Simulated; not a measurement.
GaN:
```cif
data_Ga4N4
_chemical_formula_sum 'N4 Ga4'
_space_group_name_H-M_alt 'Fm-3m'
_space_group_IT_number 225
_space_group_name_Hall '-F 4 2 3'
_cell_length_a 4.20911
_cell_length_b 4.20911
_cell_length_c 4.20911
_cell_angle_alpha 90.000
_cell_angle_beta 90.000
_cell_angle_gamma 90.000
loop_
_atom_site_label
_atom_site_type_symbol
_atom_site_symmetry_multiplicity
_atom_site_Wyckoff_symbol
_atom_site_fract_x
_atom_site_fract_y
_atom_site_fract_z
_atom_site_occupancy
N1 N 4 a 0.00000 0.00000 0.00000 1
Ga1 Ga 4 b 0.50000 0.50000 0.50000 1
```
(The calculation used a cell of 2 atoms; values per cell refer to that cell.)

This is the HSE06-relaxed structure.

Problem. All from plane-wave PAW HSE06, unless another level is named. Give the band gap.

Solution. 1.94 eV (indirect).

Problem. Give the smallest direct gap on the standard path.

Solution. 4.22 eV.

Problem. Next, the conduction-band minimum?

Solution. at X (3 equivalent valleys).

Problem. Predict the valence-band maximum.

Solution. on the K–Γ line, 53 % of the way from K.

This is a known high-pressure phase of the composition, computed here at zero pressure and temperature. The HSE06 relaxation kept the symmetry of its start; whether a distortion lowers the energy is not shown. The hybrid was solved on a coarse mesh, the path and, where they were found, the r²SCAN edge points; its band edges are the extreme levels among these. Spin–orbit coupling is left out wherever it is not named.

Potentials: the later of the program's two PAW sets.
